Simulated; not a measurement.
The start is a generated cell, CoO built in the AFLOW prototype AB_tP4_129_c_c (B11, as in TiCu). A full variable-cell relaxation at zero pressure is run with PBEsol (plane waves to 420 eV, PAW, scalar-relativistic). The first steps use a coarse 8×8×5 k-mesh.

The start:
```
CoO
1.0
    2.82059     0.00000     0.00000
    0.00000     2.82059     0.00000
    0.00000     0.00000     5.37337
Co O
2 2
Direct
  0.50000   0.00000   0.65000
  0.00000   0.50000   0.35000
  0.50000   0.00000   0.10000
  0.00000   0.50000   0.90000
```
Spin-polarised start, with parallel moments on Co.

Task: What pressure does the first self-consistent step give?

Result: -26 GPa (negative: the cell is under tension).

Task: Which atoms feel the largest initial force, and how large is it?

Result: About 2.9 eV/Å, on O3, O4 (atoms numbered as listed).

Task: How much energy is released per atom?

Result: 1.10 eV/atom.

Task: How do the shortest distances between atoms change?

Result: The closest pairs of elements (up to four, under 3.6 Å), start → end: Co–O 2.40 → 2.04 Å; O–O 2.27 → 2.81 Å; Co–Co 2.56 → 2.78 Å.

Task: What band gap does the relaxed structure have at this level?

Result: No gap (metallic).

Task: What magnetic moments remain?

Result: Net 1.41 μB/atom, ferromagnetic.

Task: What does it relax into? Give the structure.

Result: 
Space group P4/nmm, origin choice 1 (No. 129); a = b = 2.960 Å, c = 4.118 Å, α = β = γ = 90.00°

```csv
atom,site,symmetry,x,y,z
Co,2c,4mm,0.0000,0.5000,0.2777
O,2c,4mm,0.5000,0.0000,0.2276
```

The space group stays P4/nmm (No. 129) (the run could not lower it), with 4 atoms in the primitive magnetic cell. Final values are on a 16×16×11 k-mesh of the relaxed cell. Spin state reached: ferromagnetic (net 1.41 μB/atom), from parallel starting moments; other spin orders were not run from this start. Real CoO is an antiferromagnetic insulator. The d or f electrons are treated with no Hubbard U. A magnetic insulating state can be missed without it.

The run could not lower the symmetry of its start; a shaken copy of this end point relaxes with PBEsol to C2/c (No. 15) at a tolerance of 0.01 Å, Cmce (No. 64) at 0.1 Å, 0.05 eV/atom lower.

The relaxed structure here is a generated cell of CoO: the first start was made by placing the elements on the sites of a structure type, and the end was not matched to a known phase here, so it may be hypothetical. Known forms of CoO include space group No. 225.
